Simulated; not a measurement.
ZrAg:
```
ZrAg
1.0
    3.49489     0.00000     0.00000
    0.00000     3.49489     0.00000
    0.00000     0.00000     6.64511
Zr Ag
2 2
Direct
  0.50000   0.00000   0.14307
  0.00000   0.50000   0.85693
  0.50000   0.00000   0.61459
  0.00000   0.50000   0.38541
```

Relaxed with PBE. Special points in fractions of this cell's reciprocal vectors: Γ (0.000, 0.000, 0.000); X (0.000, 0.500, 0.000); M (0.500, 0.500, 0.000); Z (0.000, 0.000, 0.500); R (0.000, 0.500, 0.500); A (0.500, 0.500, 0.500).

Problem. List the band energies nearest the Fermi level at these points for PBE in a plane-wave PAW code.

Solution. In eV from the Fermi level; about four levels below and three above (degenerate sets whole), none deeper than 8.9 eV; points with the same levels are listed once.

| k | below | above |
|---|---|---|
| Γ | -4.12 -3.49 -2.14 -1.48 | 0.80 0.80 1.07 |
| X | -2.82 -2.82 -1.47 -1.47 | 0.68 0.68 0.70 0.70 |
| M | -2.16 -2.16 -1.67 -1.67 | 0.53 0.53 1.88 1.88 |
| Z | -4.49 -4.49 -4.13 -1.88 -1.42 | 1.07 1.10 1.10 |
| R | -1.17 -1.17 -0.23 -0.23 | 0.66 0.66 1.51 1.51 |
| A | -1.10 -1.10 -0.86 -0.86 | 1.69 1.69 3.40 3.40 |

Space group P4/nmm. The workflow started from a Materials Project entry (that database holds measured and hypothetical structures alike); the Crystallography Open Database files this formula in space group No. 129, but the cells were not matched. Its standing as an ambient phase is unchecked. The cell was relaxed with PBE under the symmetry of its start; whether a distortion lowers the energy is not shown. The run is not spin-polarised. Scalar-relativistic: spin–orbit coupling is off unless named, which matters more the heavier the elements.

Potentials: the later of the program's two PAW sets.
